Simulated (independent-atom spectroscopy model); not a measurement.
X-ray reflectivity of Nb / SiC / GaN

Model calculation of the specular X-ray reflectivity by Parratt recursion with Névot-Croce roughness and Henke factors; no beam divergence or background; θ is the grazing angle of incidence, not 2θ. Photon energy 17479.3 eV; layers from the top.

```
layer  density (g/cm³)  thickness (nm)  roughness of its top (nm)
   Nb             7.81            35.6                        0.2
  SiC             2.96            52.3                       0.59
  GaN             6.15       substrate                       0.98
```

| θ (°) | log₁₀ R |
| --- | --- |
| 0.06 | -0.01 |
| 0.07 | -0.01 |
| 0.08 | -0.01 |
| 0.09 | -0.01 |
| 0.1 | -0.01 |
| 0.11 | -0.01 |
| 0.12 | -0.01 |
| 0.13 | -0.02 |
| 0.14 | -0.02 |
| 0.15 | -0.03 |
| 0.16 | -0.04 |
| 0.17 | -0.10 |
| 0.18 | -1.41 |
| 0.19 | -0.59 |
| 0.2 | -0.86 |
| 0.21 | -1.31 |
| 0.22 | -0.97 |
| 0.23 | -1.19 |
| 0.24 | -2.12 |
| 0.25 | -1.42 |
| 0.26 | -1.56 |
| 0.27 | -1.42 |
| 0.28 | -2.39 |
| 0.29 | -1.99 |
| 0.3 | -2.03 |
| 0.31 | -1.64 |
| 0.32 | -2.16 |
| 0.33 | -2.47 |
| 0.34 | -2.76 |
| 0.35 | -1.99 |
| 0.36 | -2.13 |
| 0.37 | -2.40 |
| 0.38 | -2.85 |
| 0.39 | -2.68 |
| 0.4 | -2.38 |
| 0.41 | -2.44 |
| 0.42 | -2.46 |
| 0.43 | -3.37 |
| 0.44 | -2.92 |
| 0.45 | -2.85 |
| 0.46 | -2.51 |
| 0.47 | -2.81 |
| 0.48 | -3.11 |
| 0.49 | -3.47 |
| 0.5 | -2.99 |
| 0.51 | -2.82 |
| 0.52 | -2.96 |
| 0.53 | -3.08 |
| 0.54 | -3.75 |
| 0.55 | -3.27 |
| 0.56 | -3.18 |
| 0.57 | -3.01 |
| 0.58 | -3.25 |
| 0.59 | -3.61 |
| 0.6 | -3.68 |
| 0.61 | -3.40 |
| 0.62 | -3.21 |
| 0.63 | -3.37 |
| 0.64 | -3.52 |
| 0.65 | -3.94 |

The reflectivity stays below one half from 0.18° on. Away from its ends the grid shows 12 minima deeper than 0.02 in log₁₀ R, and log₁₀ R is -3.9 at 0.65°. Above the critical angle this step would barely resolve the fastest fringes.
